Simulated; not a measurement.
Question: Monolayer Nb₂OTe₂ (V2Se2O-type, P4/mmm in the vacuum cell, 5 atoms) is relaxed with DFT-r²SCAN+D4 with PAW potentials. What in-plane lattice and thickness result?

Answer: a = 4.169 Å; 4.06 Å between the outermost nuclei.

Electronic character: metallic. Work function: 4.71 eV. Magnetic order: antiferromagnetic. Net moment: 0.00 μB per atom. Bader charges: O -1.32, Nb +1.37, Te -0.71 e.

The layer was typed in or built on a layer type; whether it exists free-standing was not checked. Symmetry was held in the r²SCAN+D4 relaxation, as lowered by the spin order; its stability against distortions is not shown here. The final state is antiferromagnetic, not a proven ground state; a ferromagnetic start, run on a coarser k-mesh, lost its moments and ended higher in energy. Other orbital occupations within this spin state were not tried. No Hubbard U is applied. Scalar-relativistic: spin–orbit coupling is off unless named, which matters more the heavier the elements.

Potentials: the later of the program's two PAW sets.
